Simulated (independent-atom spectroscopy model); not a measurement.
LuIO: photoelectron survey

Material: LuIO, density 7.717 g/cm³ (from a cell in the Crystallography Open Database). Peak areas are calculated for a homogeneous solid (computed cross sections, dipole angular factors, TPP-2M paths, tabulated binding energies of the elements, no chemical shifts). The TPP-2M gap parameter is set to 0, which shortens the paths if the solid is an insulator. Listed are full shells bound by more than 14 eV, with kinetic energy above 150 eV and area above 1 % of the strongest (a doublet is listed only if both partners pass the cuts on binding and kinetic energy, and then whole if its stronger partner passes 1 %); Auger lines and the 2s levels of N, O and F are left out, and shallow levels are bands in real solids.

Conditions: photon energy 1253.6 eV, 54.7° between source and analyser.

```
binding energy (eV)  assignment  relative intensity
               26.7    Lu 5p3/2                 4.5
               33.6    Lu 5p1/2                 2.0
               48.9     I 4d5/2                19.3
               50.6     I 4d3/2                13.3
               57.3       Lu 5s                 2.2
              123.0        I 4p                22.2
              186.0        I 4s                 6.1
              196.3    Lu 4d5/2                54.9
              206.1    Lu 4d3/2                37.4
              359.2    Lu 4p3/2                25.7
              412.4    Lu 4p1/2                10.0
              506.8       Lu 4s                 8.2
              532.0        O 1s                16.4
              619.3     I 3d5/2               100.0
              630.8     I 3d3/2                67.9
              875.0     I 3p3/2                31.9
              931.0     I 3p1/2                13.2
             1072.0        I 3s                 6.9
```

Task: How do the shares of the listed intensity compare with the atomic fractions?

Result: I: 63.5 % of the intensity, 33.3 % of the atoms; Lu: 32.7 % of the intensity, 33.3 % of the atoms; O: 3.7 % of the intensity, 33.3 % of the atoms. Subshell cross sections and mean free paths differ from peak to peak.
